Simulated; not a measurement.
NaCl (rock salt, Fm-3m) at seven volumes, HSE06 (plane waves, PAW), scaled uniformly. One row is withheld.

| V (Å³/atom) | P (GPa) | gap on the k-mesh (eV) |
|---|---|---|
| 20.541 | 2.96 | 6.87 |
| 21.218 | 1.81 | 6.72 |
| 21.895 | ? | ? |
| 22.572 | 0.02 | 6.45 |
| 23.249 | -0.68 | 6.33 |
| 23.927 | -1.26 | 6.22 |
| 24.604 | -1.75 | 6.12 |

Task: Fit the shown pressures and predict the withheld one.

Result: P = (3/2)B₀(x^(7/2) − x^(5/2))[1 + (3/4)(B′ − 4)(x − 1)] with x = (V₀/V)^(2/3). Least squares on the six rows gives V₀ = 22.587 Å³/atom, B₀ = 25.0 GPa, B′ = 4.65. At V = 21.895, x = 1.0210 and P = 0.84 GPa. The run itself gave 0.83 GPa.

Task: Do the same for the gap.

Result: A parabola in y = ln(V/V₀) gives E_g = 6.45 + (-4.1)y + (3)y² eV; at y = -0.0311 that is 6.58 eV. The run gave 6.58 eV.

The cell was relaxed with HSE06 under the symmetry of its start.

Potentials: the later of the program's two PAW sets.
